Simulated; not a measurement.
Input file for the unnamed code:

Unnamed-code input:
```yaml
crystal:
  lattice:
    - [1.4174294109, -3.6911655344, 0.0]
    - [1.4174294109, 3.6911655344, 0.0]
    - [0.0, 0.0, 2.952279642]
  atoms:
    - { symbol: Fe, position: [0.859205905, 0.140794095, 0.75] }
    - { symbol: Fe, position: [0.140794095, 0.859205905, 0.25] }
    - { symbol: B, position: [0.5717376001, 0.4282623999, 0.75] }
    - { symbol: B, position: [0.4282623999, 0.5717376001, 0.25] }
kpoints:
  mp_grid: { grid: [15, 15, 14] }
  band_path:
    path:
      - [[0.0, 0.0, 0.0], [-0.5, 0.5, 0.0], [-0.2868651363, 0.7131348637, 0.0]]  # Γ-Y-C_0
      - [[0.2868651363, 0.2868651363, 0.0], [0.0, 0.0, 0.0], [0.0, 0.0, 0.5], [0.2868651363, 0.2868651363, 0.5]]  # Σ_0-Γ-Z-A_0
      - [[-0.2868651363, 0.7131348637, 0.5], [-0.5, 0.5, 0.5], [-0.5, 0.5, 0.0]]  # E_0-T-Y
      - [[0.0, 0.0, 0.0], [0.0, 0.5, 0.0], [0.0, 0.5, 0.5], [0.0, 0.0, 0.5], [-0.5, 0.5, 0.5]]  # Γ-S-R-Z-T
    npoints: 10
basis: { xc_grid: 2 }
hamiltonian:
  xc: pbesol
  pseudopotentials: { kind: paw }
magnetization: { spin_polarized: true }
scf:
  n_extra_bands: 10
  convergence: { dr2_threshold: 0.0000000001 }
  occupations: { method: gaussian, width: 0.05 }
checkpoint: { write: metal.run }
output:
  forces: true
  stress: true
  eigenvalues: true
  cutoff_correction: 700 eV
  dos:
    e_range: [-15.0, 12.0]
    de: 0.05
    nscf_kmesh: { grid: [23, 23, 21] }
    projected: { site_lists: { cell: [B, Fe] } }
```

Output (shortened):

```
Pseudopotentials: kind: paw
Pseudopotential: Fe, paw, valence charge 16
Pseudopotential: B, paw, valence charge 3
Functional definition: PBEsol
Crystal: 4 atoms, lattice volume = 30.892 Å³
Basis set: ecut = 420 eV, 613 PW (Γ), exchange–correlation on 54×54×40 points (8 copies of the dense FFT grid, shifted against one another)
Bands: 29, of which v1, the nominal top of the filled ones, is band 19 counted from 1 (18 counted from 0)
Symmetry: 8 space group operations
Space group: Cmcm (ITA 63), of the structure as read, at distance tolerance 3.1e-5 Å
k-points: 512 of 3150
PAW frozen core: Fe, regenerated for the run's functional, and the local potential with it
PAW frozen core: B, regenerated for the run's functional, and the local potential with it
Initial density: superposition of atomic densities (chi_scale 0.1, normalization cell)
Initial wavefunctions: pseudopotential atomic-orbital guess
Eigensolver: davidson
Functional: x = pbesol(κ = 0.804, μ = 0.12345679012345678), c = pbesol(β = 0.046)
SCF iter   1: F=—  HF=-9192.115931 eV  |F-HF|=—  |Δ(HF+E_count)|=         —  Δρ=8.13e-2 (↑6.96e-2 ↓8.13e-2)  dr2=5.01e0  dr2_m=8.55e-2  M=2.119 μB ∫|m|=2.332 μB  β_m=0.30  ethr=3.10e-3  ⟨swp⟩=5.4  Hψ=113546  notcnv=0  defer=283
Mixer restart at iter 1: flushing history
all-band conjugate gradients solve this SCF's bands
preconditioner: auto → Kerker (q_TF=auto, 2.824 Å⁻¹)
spin=Collinear: Kerker preconditioning applied to the charge; magnetization (m = ρ↑ − ρ↓) channel mixes plain (no charge-response kernel on spin).
SCF iter   2: F=—  HF=-9197.051245 eV  |F-HF|=—  |Δ(HF+E_count)|=    4.94e0  Δρ=4.05e-2 (↑1.83e-2 ↓4.05e-2)  dr2=7.90e-1  dr2_m=9.35e-2  M=2.232 μB ∫|m|=2.489 μB  β_m=0.39  ethr=3.10e-3  ⟨swp⟩=3.4  Hψ=60086  notcnv=0  defer=3735
SCF iter   3: F=—  HF=-9202.556081 eV  |F-HF|=—  |Δ(HF+E_count)|=    5.50e0  Δρ=1.57e-2 (↑1.36e-2 ↓1.57e-2)  dr2=1.30e-1  dr2_m=4.03e-2  M=2.267 μB ∫|m|=2.551 μB  β_m=0.61  ethr=2.08e-3  ⟨swp⟩=2.0  Hψ=37392  notcnv=0  defer=3708
SCF iter   4: F=—  HF=-9204.838271 eV  |F-HF|=—  |Δ(HF+E_count)|=    2.28e0  Δρ=8.79e-3 (↑8.79e-3 ↓6.08e-3)  dr2=5.90e-2  dr2_m=1.47e-3  M=2.269 μB ∫|m|=2.568 μB  β_m=0.81  ethr=3.43e-4  ⟨swp⟩=3.1  Hψ=57529  notcnv=0  defer=3688
SCF iter   5: F=—  HF=-9204.861726 eV  |F-HF|=—  |Δ(HF+E_count)|=   2.35e-2  Δρ=1.76e-3 (↑1.76e-3 ↓1.57e-3)  dr2=1.07e-3  dr2_m=5.09e-4  M=2.235 μB ∫|m|=2.533 μB  β_m=0.90  ethr=1.55e-4  ⟨swp⟩=2.2  Hψ=45643  notcnv=0  defer=3686
SCF iter   6: F=—  HF=-9204.862570 eV  |F-HF|=—  |Δ(HF+E_count)|=   8.44e-4  Δρ=1.47e-3 (↑1.47e-3 ↓7.53e-4)  dr2=9.67e-4  dr2_m=4.93e-5  M=2.229 μB ∫|m|=2.524 μB  β_m=0.95  ethr=2.82e-6  ⟨swp⟩=2.0  Hψ=50668  notcnv=0  defer=3649
SCF iter   7: F=—  HF=-9204.862274 eV  |F-HF|=—  |Δ(HF+E_count)|=   2.96e-4  Δρ=1.37e-4 (↑1.37e-4 ↓8.84e-5)  dr2=3.98e-6  dr2_m=2.31e-6  M=2.227 μB ∫|m|=2.523 μB  β_m=0.98  ethr=2.54e-6  ⟨swp⟩=2.4  Hψ=40925  notcnv=0  defer=3649
SCF iter   8: F=—  HF=-9204.862291 eV  |F-HF|=—  |Δ(HF+E_count)|=   1.72e-5  Δρ=7.03e-5 (↑3.96e-5 ↓7.03e-5)  dr2=2.31e-6  dr2_m=8.71e-8  M=2.227 μB ∫|m|=2.523 μB  β_m=0.99  ethr=1.05e-8  ⟨swp⟩=2.0  Hψ=49334  notcnv=0  defer=3649
SCF iter  13: F=-9204.862291 eV  HF=-9204.862291 eV  |F-HF|=9.09e-12  |Δ(HF+E_count)|=  5.46e-12  Δρ=1.27e-7 (↑1.03e-7 ↓1.27e-7)  dr2=1.37e-11  dr2_m=8.50e-14  M=2.227 μB ∫|m|=2.522 μB  ethr=1.00e-12  ⟨swp⟩=7.1  Hψ=119003  notcnv=0
SCF 1 converged in 13 iterations: F = -9204.862291 eV  dr2 = 1.37e-11
NSCF: frozen V_eff on 114 k-points
NSCF: frozen V_eff on 1584 k-points
SCF converged after 13 iterations
Magnetization: 2.2270 μB (20.1135 up, 17.8865 down)
Absolute magnetization: 2.5225 μB (∫|ρ↑−ρ↓|, with the PAW one-centre terms)
Spin contamination: 0.0277 ħ² per cell (⟨S²⟩ above its minimum at these occupations)
Per-site moments (μB) at R_I (Å): [(1.1315216273972986, 0.8699730435090879), (1.1315216273972988, 0.8699730435090879), (-0.04019748523797343, 0.7494404246621136), (-0.04019748523797345, 0.7494404246621136)]
Free energy (F): -9204.862291 eV
Harris-Foulkes:  -9204.862291 eV  (|F-HF|=9.09e-12)
Internal energy: -9204.858403 eV  (E = F + TS)
E sigma→0 (E₀):  -9204.860347 eV
Entropy (-TS):   -0.003888 eV (-0.972 meV/atom)
Estimated correction to a cutoff of 700 eV: -0.008343 eV
Fermi energy:    19.077987 eV
--- Per-component energies (eV) ---
  E_band       = -355.499536
  E_kinetic    = 813.654514
  E_local      = -4439.118449  (includes V_loc(G=0)·N_el)
  E_nonlocal   = 453.422430
  E_hartree    = 1897.957721
  E_xc         = -304.348018
  E_vxc        = -387.224425  (∫ρ·V_xc dr)
  E_paw        = -2815.930639  (= ΣΔE_a)
  E_vpaw       = -592.150113  (= ΣTr[D̂ρ^β])
  E_aug_tail   = 0.001369  (compensation charges beyond the density's cutoff)
  E_ewald      = -4810.885156
  E_core_change = 0.387825  (= ΣΔE_core)
  E_smearing   = -0.003888  (= −TS)
  E_closure    =  0.000000  (closes the sum)
  Σ components = -9204.862291   (vs F -9204.862291, Δ=0.00e0)
  [band-id]    e_kinetic+e_local+e_nonlocal+2·e_hartree+e_vxc+e_vpaw+e_augmentation_tail = -355.499232   (vs E_band -355.499536, Δ=3.04e-4)
--- Forces (eV/Å), atoms counted from 1 ---
  atom   1  Fe     0.00000000    -0.00025085     0.00000000
  atom   2  Fe     0.00000000     0.00025085     0.00000000
  atom   3  B      0.00000000     0.00049909     0.00000000
  atom   4  B      0.00000000    -0.00049909     0.00000000
  max |Σ_I F_I| component: 2.78e-17 eV/Å
--- Stress (GPa, compression-positive) ---
       -0.018525       0.000000       0.000000
        0.000000      -0.000885       0.000000
        0.000000       0.000000      -0.004215
  P = ⅓ Tr σ = -0.0079 GPa (-0.079 kbar)
  The stress holds the Pulay correction. Without it, at fixed plane waves, as pw.x and ABINIT print it: P = -0.2132 GPa
  The stress includes an estimate of the error left by incomplete SCF convergence (largest component -0.0002 GPa).
--- Band table (eV; the first three rows and the last of 1024) ---
  k-point 0 ↑: bands = ["-68.5916", "-68.5335", "-34.8561", "-34.8558", "-34.8057", "-34.7959", "-34.7133", "-34.5504", "5.0060", "11.5390", "14.3861", "14.6050", "14.9443", "15.1898", "15.9720", "16.9644", "17.2865", "17.6307", "17.6958", "18.1100", "18.6041", "22.1846", "23.0338", "24.8927", "26.9077", "27.2243", "29.5866", "31.9540", "32.8204"]
  k-point 1 ↑: bands = ["-68.5907", "-68.5340", "-34.8566", "-34.8549", "-34.8061", "-34.7926", "-34.7174", "-34.5533", "5.0824", "11.5914", "14.0568", "14.6391", "15.0933", "15.1349", "15.9129", "16.8041", "17.3592", "17.6163", "17.7800", "18.0956", "18.6736", "22.1726", "23.0876", "25.0444", "27.0434", "27.1356", "29.6679", "31.5169", "33.0118"]
  k-point 2 ↑: bands = ["-68.5881", "-68.5357", "-34.8579", "-34.8524", "-34.8073", "-34.7832", "-34.7292", "-34.5618", "5.3098", "11.7281", "13.4011", "14.7344", "15.0018", "15.2599", "15.7510", "16.4534", "17.5428", "17.6024", "17.9269", "18.0602", "18.8594", "22.1099", "23.2515", "25.4554", "26.6275", "27.6948", "29.8302", "30.5197", "33.1450"]
  k-point 511 ↓: bands = ["-67.2041", "-67.2041", "-33.5964", "-33.5964", "-33.4419", "-33.4419", "-33.3292", "-33.3292", "9.1192", "9.1192", "13.0228", "13.0228", "16.2948", "16.2948", "16.7843", "16.7843", "18.0718", "18.0718", "19.0022", "19.0022", "20.1863", "20.1863", "25.5314", "25.5314", "29.7577", "29.7577", "31.4298", "31.4298", "34.3147"]
  band table: 29 of 29 bands, residual norms ≤ 1.0e-3 eV
```

Cost: very roughly 4 core-minutes on shared cores.

The first step of the workflow began from a Materials Project structure, measured or hypothetical; the Crystallography Open Database copy checked does not list it. COD files the formula under space group No. 62, so this cell is another polymorph or a model. Whether it is the stable phase at ambient conditions was not checked. The PBEsol relaxation kept the symmetry of its start; whether a distortion lowers the energy is not shown. Magnetic state: ferromagnetic, chosen from 5 collinear starts compared on coarse meshes (ties went to the first, and starts can fall back to one state), not a proven ground state. The run started spin-polarised, from site moments left out of the input above, and ended ferromagnetic.

Potentials: the later of the program's two PAW sets.

The unnamed code is a plane-wave DFT program.
